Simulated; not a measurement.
In$_{31}$O$_{48}$Sn:
```xyz
80
Lattice="7.2771 4.2014 5.9559 -7.2771 4.2014 5.9559 0.0000 -8.4029 5.9559" Properties=species:S:1:pos:R:3 pbc="T T T"
In     3.6385    -2.1007     5.9559
In     0.0000    -4.2014     2.9779
In     3.6385     2.1007     2.9779
In    -1.8266     2.8731     9.1392
In    -0.2464     2.2330    12.1315
In     3.8842     4.0531     5.7608
In    -5.2119     3.2950     9.1200
In     1.5748     3.0184     8.7284
In    -5.4595    -2.8662     8.7476
In    -3.8842    -4.0531    12.1068
In     5.2119    -3.2950     8.7476
In     0.2464    -2.2330     5.7361
In    -1.5748    -3.0184     9.1392
In     1.8266    -2.8731     8.7284
In     5.4595     2.8662     9.1200
In     0.0000     0.0000     0.0000
In    -3.6385     2.1007     2.9779
In     0.0000     4.2014     5.9559
In    -3.6385    -2.1007     5.9559
In     5.4522    -1.3372    12.1068
In    -0.2476    -6.1611     9.1200
In    -3.4015    -0.1454     8.7284
In     2.0570    -0.9031    12.1315
In     1.5680    -5.3904     5.7608
In     1.8107     1.3299     5.7361
In     3.4015     0.1454     9.1392
In    -2.0570     0.9031     5.7361
In     0.2476     6.1611     8.7476
In    -1.5680     5.3904    12.1068
In    -5.4522     1.3372     5.7608
In    -1.8107    -1.3299    12.1315
O      5.6145    -3.1831    10.8654
O     -1.9389     0.8025    12.4489
O     -1.6242    -0.8853     9.9783
O      0.3165    -4.0551     9.7069
O      3.3138    -4.2006     9.5554
O     -3.6701     1.7535     9.7069
O      0.0454     1.8493     9.9783
O      3.9024     1.8720     5.1681
O     -3.3138     4.2006     8.3122
O      3.6701    -1.7535     8.1607
O      1.6242     0.8853     7.8893
O     -0.3165     4.0551     8.1607
O      1.9389    -0.8025     5.4187
O     -0.0454    -1.8493     7.8893
O      5.2947     0.7695     8.3122
O     -1.6645    -1.2779     5.4187
O     -1.9566     3.4134    11.2903
O     -5.6145     3.1831     7.0022
O     -5.2947    -0.7695     9.5554
O      1.6645     1.2779    12.4489
O      1.9566    -3.4134     6.5773
O      0.2711    -2.0674     3.4960
O     -3.9024    -1.8720    12.6995
O     -0.2711     2.0674    14.3716
O     -1.5788     0.9640     7.8893
O     -1.9260     0.7989     3.4960
O      5.5639     3.2707     7.0022
O      0.3300     4.3155    12.6995
O     -3.9344     0.0123     6.5773
O      3.5724    -2.4436    12.6995
O      0.0506    -6.4538     7.0022
O     -3.3536    -2.3016     8.1607
O      3.9344    -0.0123    11.2903
O     -3.5724     2.4436     5.1681
O     -5.5639    -3.2707    10.8654
O     -0.3300    -4.3155     5.1681
O      1.9260    -0.7989    14.3716
O     -0.0506     6.4538    10.8654
O     -1.9778    -3.4012    11.2903
O     -1.6548    -1.2685    14.3716
O     -1.9810    -4.9701     8.3122
O      1.5788    -0.9640     9.9783
O      1.9778     3.4012     6.5773
O      1.6548     1.2685     3.4960
O      1.9810     4.9701     9.5554
O      0.2744    -2.0804    12.4489
O      3.3536     2.3016     9.7069
O     -0.2744     2.0804     5.4187
Sn     0.0000     0.0000     8.9338
```

Relaxed with PBE. Special points in fractions of this cell's reciprocal vectors: Γ (0.000, 0.000, 0.000); T (0.500, 0.500, 0.500); H2 (0.502, 0.498, 0.500); H0 (0.500, -0.498, 0.498); L (0.500, 0.000, 0.000); S0 (0.499, -0.499, 0.000); S2 (0.501, 0.000, 0.499); F (0.500, 0.000, 0.500).

Task: List the band energies nearest the Fermi level at these points for PBE in a plane-wave PAW code.

Result: In eV from the Fermi level; about four levels below and three above (degenerate sets whole), none deeper than 8.9 eV; points with the same levels are listed once.

```json
[
 {"k": "Γ", "below": "-2.19 -2.18 -2.18 -1.32", "above": "1.55 1.66 1.66"},
 {"k": "T", "below": "-2.23 -2.23 -2.23 -2.23 -2.22 -2.22", "above": "1.13 1.34 1.34 1.35"},
 {"k": "L", "below": "-2.22 -2.22 -0.10 -0.02", "above": "1.97 2.12 2.13"},
 {"k": "S0", "below": "-2.22 -2.21 -2.20 -2.18", "above": "0.64 0.77 0.78"}
]
```

Space group R-3. The start of the workflow was typed in or built on a structure type; neither database checked (COD, Materials Project) lists it. Whether it is the stable phase at ambient conditions was not checked. The PBE relaxation kept the symmetry of its start; whether a distortion lowers the energy is not shown. With an odd number of electrons in the cell and no spin polarisation, the count alone makes it a metal. This is an ordered cell of Sn-doped In$_2$O$_3$ (bixbyite), with the Fermi level inside the conduction band. That level shifts by some 0.02 eV with the k-mesh, so the state at -0.02 eV at L may lie on either side of it. Spin–orbit coupling is left out wherever it is not named.

Potentials: the later of the program's two PAW sets.
